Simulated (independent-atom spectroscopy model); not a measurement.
X-ray reflectivity of MgF₂ / Be / Si

Calculated: specular X-ray reflectivity by Parratt recursion with Névot-Croce roughness and Henke factors; no beam divergence or background; θ is the grazing angle of incidence, not 2θ. Photon energy 8047.8 eV; layers from the top.

```csv
layer,density (g/cm³),thickness (nm),roughness of its top (nm)
MgF₂,3.14,4.9,0.22
Be,1.6,45.3,0.55
Si,2.33,substrate,0.41
```

(θ (°), log₁₀ R): (0.070, 0.00), (0.090, 0.00), (0.110, 0.00), (0.130, -0.01), (0.150, -0.01), (0.170, -0.01), (0.190, -0.05), (0.210, -0.05), (0.230, -0.43), (0.250, -0.52), (0.270, -1.17), (0.290, -1.13), (0.310, -0.92), (0.330, -1.13), (0.350, -1.55), (0.370, -1.39), (0.390, -1.29), (0.410, -1.49), (0.430, -1.82), (0.450, -1.74), (0.470, -1.63), (0.490, -1.77), (0.510, -2.09), (0.530, -2.12), (0.550, -1.98), (0.570, -2.05), (0.590, -2.36), (0.610, -2.53), (0.630, -2.37), (0.650, -2.36), (0.670, -2.63), (0.690, -2.97), (0.710, -2.83), (0.730, -2.73), (0.750, -2.93), (0.770, -3.41), (0.790, -3.40), (0.810, -3.16), (0.830, -3.28), (0.850, -3.84), (0.870, -4.02), (0.890, -3.57), (0.910, -3.61), (0.930, -4.17), (0.950, -4.32), (0.970, -3.74), (0.990, -3.71), (1.010, -4.11), (1.030, -4.26), (1.050, -3.76), (1.070, -3.65), (1.090, -3.87), (1.110, -4.13), (1.130, -3.81), (1.150, -3.62), (1.170, -3.72), (1.190, -3.99), (1.210, -3.92), (1.230, -3.69), (1.250, -3.68)

The reflectivity stays below one half from 0.23° on. Away from its ends the grid shows 12 minima deeper than 0.02 in log₁₀ R, and log₁₀ R is -3.7 at 1.25°.
